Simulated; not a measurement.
## Magnetic orders of VPt

Level of theory: DFT r2SCAN, scalar-relativistic, plane waves, PAW.

```
V Pt
1.0
     2.69408    0.00000    0.00000
     0.00000    2.69408    0.00000
     0.00000    0.00000    3.88000
V Pt
1 1
Direct
  0.50000 0.50000 0.50000
  0.00000 0.00000 0.00000
```

* plane-wave cutoff: 500 eV
* Γ-centred k-mesh: 16×16×12
* occupation rule: Gaussian smearing, 0.1 eV
* list of starting moments (μB, in atom order): 3.5 0
* check for lower electronic states after the SCF: off

All runs keep this geometry, which isn't relaxed for the lowest state (largest force there 0.000 eV/Å, pressure -1.5 GPa) and needn't be a stable compound; relaxing each order can shift differences of a few meV. Site moments are spin moments in atom-centred spheres that scale with the neighbour distance. The states are those that the runs reached from these starts; a lower one can exist. No antiferromagnetic start is among these.

```
                          start ends energy above lowest (meV/atom) site moments (μB) gap on mesh (eV) P (GPa)
                        no spin non-magnetic                            0.00     none over 0.05             metal     -1.5
large parallel starting moments non-magnetic                            0.00     none over 0.05             metal     -1.5
```

Cost: 2 runs of about 7.4 core-minutes in all, on Arm Neoverse V2 (shared hosts).